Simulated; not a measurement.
Zr3HRh (Pm-3m), relaxed with r²SCAN (plane waves, PAW): a = b = c = 4.3503 Å, α = β = γ = 90.00°.

| Quantity | Value |
|---|---|
| ΔH_f (eV/atom) | -0.29 |
| B₀ by P(V) fit (GPa) | 131 |

Question: The same phase is relaxed and computed with PBEsol in the same code. What are the cell and these values now?

Answer: a = 4.3073 Å, b = 4.3073 Å, c = 4.3073 Å, α = 90.00°, β = 90.00°, γ = 90.00°.

- ΔH_f (eV/atom) = -0.31
- B₀ by P(V) fit (GPa) = 137

Typed or built starts, not in the databases checked: Zr3HRh, Pm-3m (Rh on 1a, Zr on 3c, H on 1b). Unstable at this level: Zr3HRh, Pm-3m (Rh on 1a, Zr on 3c, H on 1b) with r²SCAN; Zr3HRh, Pm-3m (Rh on 1a, Zr on 3c, H on 1b) with PBEsol. All cells were relaxed under the symmetry of their starts (and spin orders); stability against distortions was not tested throughout. Named crystals with no word on spin ran without spin polarisation. Scalar-relativistic: spin–orbit coupling is off unless named, which matters more the heavier the elements.

Potentials: the earlier of the program's two PAW sets. The files were generated under PBE; for other functionals the program regenerates the frozen cores, and for LDA and PBEsol the local potential too.

The program is a plane-wave DFT code.

Formation energies count from the lowest solids of the elements computed at the same level, not from gases.
